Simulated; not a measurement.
Task: Name crystals whose computed values (plane-wave PAW PBE) fall in these windows: B₀ by P(V) fit (GPa) 33 to 46; Θ_D (K) 260 to 330; highest Γ mode, no LO–TO term (cm⁻¹) 190 to 230.

Result: 

```
crystal                             B₀ by P(V) fit (GPa)  Θ_D (K)  highest Γ mode, no LO–TO term (cm⁻¹)
----------------------------------  --------------------  -------  ------------------------------------
SrGa2, P6/mmm (Sr on 1a, Ga on 2d)                  39.8      281                                   211
```
Others may fit too.

Standing as an ambient phase not checked: SrGa2, P6/mmm (Sr on 1a, Ga on 2d). The cell was relaxed under the symmetry of its start. Spin–orbit coupling is left out wherever it is not named.

Potentials: the later of the program's two PAW sets.
